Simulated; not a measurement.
A starting guess for TePd:

```xyz
2
Lattice="3.3052 0.0000 0.0000 0.0000 3.3052 0.0000 0.0000 0.0000 3.3052" Properties=species:S:1:pos:R:3 pbc="T T T"
Pd     0.0000     0.0000     0.0000
Te     1.6526     1.6526     1.6526
```

Question: What pressure does the unnamed program at the PBE level (PAW) find here?

Answer: 18.3 GPa.

Question: Cell and atoms are relaxed under the start's symmetry. What changes?

Answer: The volume grows by 13.6 % and the energy changes by -123 meV/atom; space group Pm-3m. Structure at the end of this first relaxation, on a coarse k-mesh:
```xyz
2
Lattice="3.4489 0.0000 0.0000 0.0000 3.4489 0.0000 0.0000 0.0000 3.4489" Properties=species:S:1:pos:R:3 pbc="T T T"
Pd     0.0000     0.0000     0.0000
Te     1.7245     1.7245     1.7245
```

A made-up cell: these elements were put on the sites of a structure type; neither database checked (COD, Materials Project) lists it. COD files the formula under space group No. 194, so this cell is another polymorph or a model. Its standing as an ambient phase is unchecked. The PBE relaxation kept the symmetry of its start; whether a distortion lowers the energy is not shown. No spin polarisation was allowed. Spin–orbit coupling is left out wherever it is not named.

Potentials: the earlier of the program's two PAW sets.
